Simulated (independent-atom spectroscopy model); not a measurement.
Simulated ion backscattering from a thin film (Rutherford cross sections with L'Ecuyer screening, mean atomic weights, no energy loss or resonances); ideal resolution, and atoms about as light as the ion give no peak. Conditions: 2 MeV ⁴He ions, scattering angle 150°.

Q: Which composition gives this spectrum?

| energy (keV) | relative intensity |
| --- | --- |
| 1821 | 61.6 |
| 1862 | 100.0 |

In this model the signal per atom, relative to the largest, is 0.616 for the peak at 1821, 1.00 for the peak at 1862.

A. TbBi₃
B. Tb₂Bi
C. TbBi
D. Tb₅Bi₃

A: C. Assignments: 1821 Tb, 1862 Bi. Intensity over signal per atom gives Tb 61.6/0.616 ≈ 100, Bi 100.0/1.00 ≈ 100, in the ratio 1 : 1.
